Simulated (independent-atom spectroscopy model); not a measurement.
# X-ray reflectivity of Ru / BaTiO₃ / In₂O₃ / NbN / GaAs

Simulated: specular X-ray reflectivity by Parratt recursion with Névot-Croce roughness and Henke factors; no beam divergence or background; θ is the grazing angle of incidence, not 2θ. Photon energy 10000 eV; layers from the top.

```tsv
layer	density (g/cm³)	thickness (nm)	roughness of its top (nm)
Ru	11.41	3.88	0.28
BaTiO₃	5.88	4.58	0.8
In₂O₃	7.01	15.3	0.14
NbN	7.32	30.3	0.46
GaAs	5.32	substrate	0.57
```

(θ (°), log₁₀ R): (0.060, -0.01), (0.070, -0.01), (0.080, -0.01), (0.090, -0.01), (0.100, -0.01), (0.110, -0.02), (0.120, -0.02), (0.130, -0.02), (0.140, -0.02), (0.150, -0.02), (0.160, -0.03), (0.170, -0.03), (0.180, -0.03), (0.190, -0.03), (0.200, -0.04), (0.210, -0.04), (0.220, -0.04), (0.230, -0.05), (0.240, -0.06), (0.250, -0.06), (0.260, -0.08), (0.270, -0.09), (0.280, -0.13), (0.290, -0.22), (0.300, -0.45), (0.310, -0.40), (0.320, -0.57), (0.330, -0.53), (0.340, -0.59), (0.350, -0.77), (0.360, -0.73), (0.370, -0.66), (0.380, -0.73), (0.390, -0.84), (0.400, -0.82), (0.410, -0.76), (0.420, -0.79), (0.430, -0.90), (0.440, -1.00), (0.450, -0.99), (0.460, -0.95), (0.470, -0.98), (0.480, -1.08), (0.490, -1.17), (0.500, -1.17), (0.510, -1.13), (0.520, -1.13), (0.530, -1.21), (0.540, -1.33), (0.550, -1.41)

The reflectivity stays below one half from 0.3° on. Away from its ends the grid shows 6 minima deeper than 0.02 in log₁₀ R, and log₁₀ R is -1.4 at 0.55°.
